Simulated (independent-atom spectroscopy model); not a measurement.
**X-ray fluorescence of SrTh₂Se₅**

Material: SrTh₂Se₅, density 7.108 g/cm³ (from a DFT-relaxed cell). Calculated with the Sherman equation for a thick sample under monochromatic light: primary fluorescence only, ideal detector. Only a fixed set of main lines is modelled (Kα, Kβ; from Sc Lℓ, Lη, Lα, Lβ1-4,6,15, Lγ1-3; from Gd Mα and Mβ, which are rough), and Siegbahn partners within 80 eV are merged at their weighted mean. Lines under 1 keV or 0.3 % are left out.

Conditions: 30 keV photons, incidence 45°, take-off 45° from the surface.

| energy (keV) | assignment | relative intensity | depth (μm) |
| --- | --- | --- | --- |
| 2.996 | Th Mα1,2 | 2.0 | 1.0 |
| 3.147 | Th Mβ | 1.5 | 1.1 |
| 11.118 | Th Lℓ | 5.8 | 9.1 |
| 11.208 | Se Kα1,2 | 100.0 | 9.2 |
| 12.494 | Se Kβ1,3 | 18.3 | 11 |
| 12.652 | Se Kβ2 | 1.0 | 12 |
| 12.809 | Th Lα2 | 7.7 | 7.1 |
| 12.968 | Th Lα1 | 69.7 | 7.3 |
| 14.142 | Sr Kα1,2 | 31.7 | 8.7 |
| 14.511 | Th Lη | 1.6 | 9.1 |
| 14.970 | Th Lβ6 | 1.6 | 9.6 |
| 15.619 | Th Lβ2,15 | 22.8 | 10 |
| 15.641 | Th Lβ4 | 7.0 | 10 |
| 15.832 | Sr Kβ1,3 | 6.2 | 11 |
| 16.085 | Sr Kβ2 | 0.82 | 11 |
| 16.202 | Th Lβ1 | 66.0 | 10 |
| 16.426 | Th Lβ3 | 4.8 | 7.8 |
| 18.980 | Th Lγ1 | 15.0 | 10 |
| 19.304 | Th Lγ2 | 1.9 | 11 |
| 19.505 | Th Lγ3 | 2.0 | 11 |

The depth is the 1/e sampling depth of each line in this geometry.
